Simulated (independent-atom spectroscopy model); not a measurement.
## Data sheet for La₂SnS₅ from an independent-atom model

Density 5.085 g/cm³ (from a DFT-relaxed cell); formula mass 557 g/mol; mass fractions La 49.9 %, Sn 21.3 %, S 28.8 %.

**Electron-excited X-ray lines.** Line intensities are computed for a thin foil, without absorption or detector efficiency. Only a fixed set of main lines is modelled (Kα, Kβ; from Sc Lℓ, Lη, Lα, Lβ1-4,6,15, Lγ1-3; from Gd Mα and Mβ, which are rough), and Siegbahn partners within 80 eV are merged at their weighted mean. Lines under 0.5 % are left out.

Conditions: 200 keV beam, spectrum up to 20 keV.

```
energy (keV)  assignment  relative intensity
       2.307     S Kα1,2               100.0
       2.464     S Kβ1,3                 6.2
       3.045       Sn Lℓ                0.79
       3.443    Sn Lα1,2                21.0
       3.663      Sn Lβ1                 8.9
       3.734    Sn Lβ3,4                 3.7
       3.905   Sn Lβ2,15                 2.5
       4.121       La Lℓ                 1.6
       4.132      Sn Lγ1                 1.1
       4.376    Sn Lγ2,3                0.73
       4.649    La Lα1,2                40.1
       5.042      La Lβ1                17.8
       5.062      La Lβ4                 2.7
       5.143      La Lβ3                 4.2
       5.384   La Lβ2,15                 6.5
       5.792      La Lγ1                 3.0
       6.069    La Lγ2,3                 1.6
```

**X-ray fluorescence.** Calculated with the Sherman equation for a thick sample under monochromatic light: primary fluorescence only, ideal detector. Only a fixed set of main lines is modelled (Kα, Kβ; from Sc Lℓ, Lη, Lα, Lβ1-4,6,15, Lγ1-3; from Gd Mα and Mβ, which are rough), and Siegbahn partners within 80 eV are merged at their weighted mean. Lines under 1 keV or 0.3 % are left out.

Conditions: 59.54 keV photons, incidence 90°, take-off 30° from the surface.

| energy (keV) | assignment | relative intensity | depth (μm) |
| --- | --- | --- | --- |
| 4.649 | La Lα1,2 | 0.35 | 2.0 |
| 25.044 | Sn Kα2 | 15.5 | 65 |
| 25.271 | Sn Kα1 | 29.5 | 67 |
| 28.471 | Sn Kβ1,3 | 10.6 | 85 |
| 29.111 | Sn Kβ2 | 2.1 | 89 |
| 33.034 | La Kα2 | 53.1 | 67 |
| 33.442 | La Kα1 | 100.0 | 69 |
| 37.720 | La Kβ3 | 12.9 | 88 |
| 37.801 | La Kβ1 | 25.1 | 89 |
| 38.728 | La Kβ2 | 8.6 | 93 |

The depth is the 1/e sampling depth of each line in this geometry.

**Photoelectron survey.** Simulated survey. Each area is atoms × Dirac-Hartree-Slater cross section × dipole angular factor (unpolarised light) × TPP-2M mean free path, with flat transmission and tabulated elemental binding energies, so there are no chemical shifts. The TPP-2M gap parameter is set to 0, which shortens the paths if the solid is an insulator. Listed are full shells bound by more than 14 eV, with kinetic energy above 150 eV and area above 1 % of the strongest (a doublet is listed only if both partners pass the cuts on binding and kinetic energy, and then whole if its stronger partner passes 1 %); Auger lines and the 2s levels of N, O and F are left out, and shallow levels are bands in real solids.

Conditions: photon energy 1486.7 eV, 90° between source and analyser.

| binding energy (eV) | assignment | relative intensity |
| --- | --- | --- |
| 16.8 | La 5p3/2 | 3.5 |
| 19.3 | La 5p1/2 | 1.7 |
| 23.9 | Sn 4d5/2 | 5.5 |
| 24.9 | Sn 4d3/2 | 3.9 |
| 34.3 | La 5s | 1.8 |
| 83.6 | Sn 4p | 9.6 |
| 102.5 | La 4d5/2 | 25.8 |
| 105.3 | La 4d3/2 | 17.9 |
| 137.1 | Sn 4s | 2.9 |
| 162.5 | S 2p3/2 | 17.3 |
| 163.6 | S 2p1/2 | 8.8 |
| 196.0 | La 4p3/2 | 19.7 |
| 205.8 | La 4p1/2 | 9.5 |
| 230.9 | S 2s | 25.4 |
| 274.7 | La 4s | 8.1 |
| 484.9 | Sn 3d5/2 | 37.3 |
| 493.2 | Sn 3d3/2 | 25.7 |
| 714.6 | Sn 3p3/2 | 21.4 |
| 756.5 | Sn 3p1/2 | 10.0 |
| 836.0 | La 3d5/2 | 100.0 |
| 853.0 | La 3d3/2 | 67.5 |
| 884.7 | Sn 3s | 6.8 |
| 1128.0 | La 3p3/2 | 30.9 |
| 1209.0 | La 3p1/2 | 11.7 |
